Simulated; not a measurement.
SiMo (CsCl type, space group No. 221), PBEsol in a plane-wave PAW code, all energies at zero smearing, with the estimated change up to a 700 eV cutoff added, with one set of potentials and settings (totals compare only within such a set). Cell of 2 atoms (1 Mo, 1 Si): -5519.365 eV.

| element | reference phase | E (eV/atom) |
|---|---|---|
| Mo | Im-3m, 1 atoms in the cell | -4897.5018 |
| Si | Fd-3m, 2 atoms in the cell | -621.4938 |

Formation energy per atom, worked out: (-5519.365 − 1×(-4897.5018) − 1×(-621.4938))/2 = -0.185 eV/atom (-18 kJ per mol of atoms), at 0 K, without zero-point energy or fitted corrections.

Space group Pm-3m (CsCl type). A made-up cell: these elements were put on the sites of a structure type; neither database checked (COD, Materials Project) lists it. Whether it is the stable phase at ambient conditions was not checked. The PBEsol relaxation kept the symmetry of its start; whether a distortion lowers the energy is not shown. No spin polarisation was allowed. The references are the lowest solids computed at this level, not always the standard phases.

Potentials: the earlier of the program's two PAW sets. The files were generated under PBE; for other functionals the program regenerates the frozen cores, and for LDA and PBEsol the local potential too.
